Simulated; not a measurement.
# Energy landscape near a Li₃Zn structure

Level of theory: DFT PBE, scalar-relativistic, plane waves, PAW.

Cutoff 420 eV; k points 10×10×10 on the computed 4-atom cell (Γ-centred); Gaussian smearing, width 0.10 eV; no spin polarisation.

Reference cell:

```
Li Zn
1.0
     0.00000    3.17186    3.17186
     3.17186    0.00000    3.17186
     3.17186    3.17186    0.00000
Li Zn
3 1
Direct
  0.25000 0.25000 0.25000
  0.75000 0.75000 0.75000
  0.50000 0.50000 0.50000
  0.00000 0.00000 0.00000
```

Each variant moves atoms of this cell by the vectors given, if any (Å), and then applies a symmetric strain (tensor components, Cartesian axes). The reference cell isn't relaxed at this level. Energies are per atom at zero smearing, counted from the lowest variant. Pressure is positive in compression.

1. no strain; moves: Zn4 (0.100, 0.200, -0.023)
2. strain (xx yy zz yz xz xy, %) -1.43 -3.35 -2.50 -0.23 -0.30 -0.55; moves: Li1 (0.019, 0.002, 0.019); Li2 (0.011, -0.033, -0.065); Li3 (0.011, 0.064, 0.013); Zn4 (-0.041, -0.033, 0.034)
3. strain (xx yy zz yz xz xy, %) 3.15 2.99 7.57 -0.61 -1.71 2.41; moves: Li1 (0.007, -0.034, -0.026); Li2 (0.009, 0.006, 0.007); Li3 (0.005, 0.001, 0.001); Zn4 (-0.021, 0.028, 0.018)

| result | ΔE (meV/atom) | P (GPa) | largest force (eV/Å) |
| --- | --- | --- | --- |
| A | 0.0 | 1.09 | 0.52 |
| B | 4.7 | 3.09 | 0.30 |
| C | 0.5 | -1.97 | 0.11 |

Question: Which variant gave which result?

Answer: A is 1, B is 2, C is 3. The pressure falls as the cell grows: from the smallest volume to the largest the variants are 2, 1, 3.

Time and hardware: 3 timed runs behind this (PBE single point; inputs of 4 atoms) took 35 to 47 s of wall time each, on one thread (processor not recorded). Launch command: `dft run input.yaml --threads 1 --pin off --max-ram 1331MiB --backend cpu --events-out ev --progress --plain --runs-dir out`. The program was a development build.
